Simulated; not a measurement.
# From a trial cell to the properties of AcI (space group P6_3/mmc, from a cell of LaI)

Level of theory: DFT, PBEsol, scalar-relativistic, no spin polarisation; plane waves to 600 eV with PAW datasets, Γ-centred 10×10×4 mesh, 0.05 eV Gaussian smearing; PAW files: the program's generated set soft_2.

The structure was built from a prototype; whether the compound forms in it isn't claimed.

The start:

```
Ac I
1.0
     4.36473    0.00000    0.00000
    -2.18237    3.77997    0.00000
     0.00000    0.00000   10.78853
Ac I
2 2
Direct
  0.00000 0.00000 0.00000
  0.00000 0.00000 0.50000
  0.33333 0.66667 0.25000
  0.66667 0.33333 0.75000
```

The first steps of the search for zero pressure:

| run | level | k-mesh | kind | V (Å³/atom) | P (GPa) | gap on the mesh (eV) |
| --- | --- | --- | --- | --- | --- | --- |
| 1 | PBEsol | 6×6×2 | fixed cell | 44.50 | -5.4 | metal |
| 2 | PBEsol | 6×6×2 | shape and atoms relaxed, volume fixed | 44.50 | -5.2 | metal |

(1) At which volume does PBEsol reach zero pressure?

Answer:

(1) 35.14 Å³/atom, about 21.0 % under the start.

The steps that followed:

| run | level | k-mesh | kind | V (Å³/atom) | P (GPa) | E − E(final) (meV/atom) | gap on the mesh (eV) |
| --- | --- | --- | --- | --- | --- | --- | --- |
| 3 | PBEsol | 6×6×2 | shape and atoms relaxed, volume fixed | 42.96 | -4.8 | – | metal |
| 4 | PBEsol | 6×6×2 | shape and atoms relaxed, volume fixed | 40.82 | -4.1 | – | metal |
| 5 | PBEsol | 6×6×2 | shape and atoms relaxed, volume fixed | 38.77 | -3.2 | – | metal |
| 6 | PBEsol | 6×6×2 | shape and atoms relaxed, volume fixed | 36.84 | -1.8 | – | metal |
| 7 | PBEsol | 6×6×2 | shape and atoms relaxed, volume fixed | 35.00 | 0.1 | – | metal |
| 8 | PBEsol | 10×10×4 | shape and atoms relaxed, volume fixed | 35.00 | 0.2 | 0.1 | metal |
| 9 | PBEsol | 10×10×4 | shape and atoms relaxed, volume fixed | 35.14 | 0.0 | 0.0 | metal |

The final structure (symmetry read at 0.01 Å). Symmetry: P6_3/mmc, No. 194, hexagonal system. The conventional cell has a = 3.988 Å, b = 3.988 Å, c = 10.207 Å, α = 90.00°, β = 90.00°, γ = 120.00°. Ac (site symmetry -3m) is surrounded by 6 I at 3.44 Å. I (site symmetry -6m2) is surrounded by 6 Ac at 3.44 Å. (Neighbours are counted to 15 % beyond the shortest distance.)

```csv
atom,site,symmetry,x,y,z
Ac,2a,-3m.,0.0000,0.0000,0.0000
I,2c,-6m2,0.3333,0.6667,0.2500
```

- At the final geometry the gap, band path included, is zero (metallic).
- The equation of state gives B0 = 41 GPa and B0′ = 5.0.
- Against the elements' standard states, run alike and uncorrected, the formation energy is -1.09 eV/atom.
- The runs in the table took roughly 6 core-minutes.

**What lies behind the numbers.**

A formal count (Ac³⁺, I⁻) leaves 2 electrons a formula unit beyond the anions' closed shells. They go into the bands above the anion p states, which fits the metal found.

No spin–orbit coupling, a notable omission for heavy elements.
